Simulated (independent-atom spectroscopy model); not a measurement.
Line intensities are computed for a thin foil, without absorption or detector efficiency. Only a fixed set of main lines is modelled (Kα, Kβ; from Sc Lℓ, Lη, Lα, Lβ1-4,6,15, Lγ1-3; from Gd Mα and Mβ, which are rough), and Siegbahn partners within 80 eV are merged at their weighted mean. Lines under 0.5 % are left out. Conditions: 300 keV beam, spectrum up to 20 keV.

Q: Which composition gives this spectrum?

| energy (keV) | relative intensity |
| --- | --- |
| 0.677 | 100.0 |
| 1.041 | 20.4 |
| 1.482 | 2.5 |
| 1.542 | 0.93 |
| 1.686 | 1.2 |
| 1.694 | 61.1 |
| 1.752 | 26.2 |
| 1.823 | 3.6 |
| 1.922 | 30.2 |
| 1.996 | 12.9 |
| 2.068 | 1.9 |
| 13.375 | 41.0 |
| 14.933 | 18.4 |
| 14.958 | 6.4 |
| 15.185 | 0.73 |
| 16.734 | 3.0 |

In this model the signal per atom, relative to the largest, is 0.546 for the peak at 0.677, 0.668 for the peak at 1.041, 1.00 for the peak at 1.694, 0.990 for the peak at 1.922.

A. Rb₂NaY₂F₅
B. Rb₂NaYF₆
C. Rb₂Na₃YF₁₂
D. Rb₂Na₂YF₆

A: B. Assignments: 0.677 F Kα1,2, 1.041 Na Kα1,2, 1.482 Rb Lℓ, 1.542 Rb Lη, 1.686 Y Lℓ, 1.694 Rb Lα1,2, 1.752 Rb Lβ1, 1.823 Rb Lβ3,4, 1.922 Y Lα1,2, 1.996 Y Lβ1, 2.068 Y Lβ3,4, 13.375 Rb Kα1,2, 14.933 Y Kα1,2, 14.958 Rb Kβ1,3, 15.185 Rb Kβ2, 16.734 Y Kβ1,3. Intensity over signal per atom gives F 100.0/0.546 ≈ 180, Na 20.4/0.668 ≈ 31, Rb 61.1/1.00 ≈ 61, Y 30.2/0.990 ≈ 31, in the ratio 6 : 1 : 2 : 1.
